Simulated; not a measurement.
# Profile along the Ru–O line in Ca2RuO4 (space group Cmce)

Ca₂RuO₄ (space group Cmce)

```xyz
14
Lattice="6.2080 -2.6175 0.0000 6.2080 2.6175 0.0000 0.0000 0.0000 5.2354" Properties=species:S:1:pos:R:3 pbc="T T T"
Ca     8.1133     0.0000     0.0000
Ca     4.3026     0.0000     0.0000
Ca    10.5106     0.0000     2.6177
Ca     1.9053     0.0000     2.6177
Ru     0.0000     0.0000     0.0000
Ru     6.2080     0.0000     2.6177
O      4.1489     0.0000     2.6177
O      8.2670     0.0000     2.6177
O      2.0590     0.0000     0.0000
O     10.3569     0.0000     0.0000
O      6.2080     1.6525     3.5828
O      6.2080    -1.6525     1.6526
O      6.2080     0.9650     0.9651
O      6.2080    -0.9650     4.2703
```

Fields along a shortest Ru–O line of a (100) plane (1.91 Å), from Ru to O, interpolated on the slice's grid (step about 0.2 Å). Computed with PBEsol (plane waves to 420 eV, PAW, scalar-relativistic). k mesh 8×8×7. These are valence fields of a PAW run, semicore shells included where kept as valence: close to a nucleus they are smooth pseudo fields. Ca2RuO4 is run spin-polarised and with no Hubbard U. Ca2RuO4 was relaxed with its symmetry unable to fall. Relaxed Ca2RuO4 ends ferromagnetic. This structure of Ca2RuO4 comes from the Materials Project and wasn't matched to a measured cell, so whether it has been observed is unchecked. Other magnetic orders were not checked, so this need not be the ground state.

```json
[
 {"distance from Ru (Å)": "0.00", "valence electron density (e/Å³)": "10.07", "spin density, up minus down (e/Å³)": "0.51", "electron localisation function": "x", "ELF of the up spins": "x", "ELF of the down spins": "x"},
 {"distance from Ru (Å)": "0.19", "valence electron density (e/Å³)": "9.79", "spin density, up minus down (e/Å³)": "0.47", "electron localisation function": "x", "ELF of the up spins": "x", "ELF of the down spins": "x"},
 {"distance from Ru (Å)": "0.38", "valence electron density (e/Å³)": "7.74", "spin density, up minus down (e/Å³)": "0.26", "electron localisation function": "x", "ELF of the up spins": "x", "ELF of the down spins": "x"},
 {"distance from Ru (Å)": "0.57", "valence electron density (e/Å³)": "4.46", "spin density, up minus down (e/Å³)": "0.05", "electron localisation function": "0.54", "ELF of the up spins": "0.50", "ELF of the down spins": "0.60"},
 {"distance from Ru (Å)": "0.76", "valence electron density (e/Å³)": "1.94", "spin density, up minus down (e/Å³)": "0.04", "electron localisation function": "0.30", "ELF of the up spins": "0.27", "ELF of the down spins": "0.33"},
 {"distance from Ru (Å)": "0.95", "valence electron density (e/Å³)": "0.99", "spin density, up minus down (e/Å³)": "0.02", "electron localisation function": "0.18", "ELF of the up spins": "0.17", "ELF of the down spins": "0.19"},
 {"distance from Ru (Å)": "1.15", "valence electron density (e/Å³)": "1.18", "spin density, up minus down (e/Å³)": "0.01", "electron localisation function": "0.53", "ELF of the up spins": "0.53", "ELF of the down spins": "0.54"},
 {"distance from Ru (Å)": "1.34", "valence electron density (e/Å³)": "2.32", "spin density, up minus down (e/Å³)": "0.01", "electron localisation function": "0.81", "ELF of the up spins": "0.81", "ELF of the down spins": "0.81"},
 {"distance from Ru (Å)": "1.53", "valence electron density (e/Å³)": "4.62", "spin density, up minus down (e/Å³)": "0.03", "electron localisation function": "x", "ELF of the up spins": "x", "ELF of the down spins": "x"},
 {"distance from Ru (Å)": "1.72", "valence electron density (e/Å³)": "6.77", "spin density, up minus down (e/Å³)": "0.10", "electron localisation function": "x", "ELF of the up spins": "x", "ELF of the down spins": "x"},
 {"distance from Ru (Å)": "1.91", "valence electron density (e/Å³)": "7.47", "spin density, up minus down (e/Å³)": "0.21", "electron localisation function": "x", "ELF of the up spins": "x", "ELF of the down spins": "x"}
]
```

x: too close to a nucleus for the ELF to mean much.

Density on the Ru–O line (1.91 Å) at its density minimum, 1.0 Å from Ru: 0.96 e/Å³. ELF at that point: 0.2.
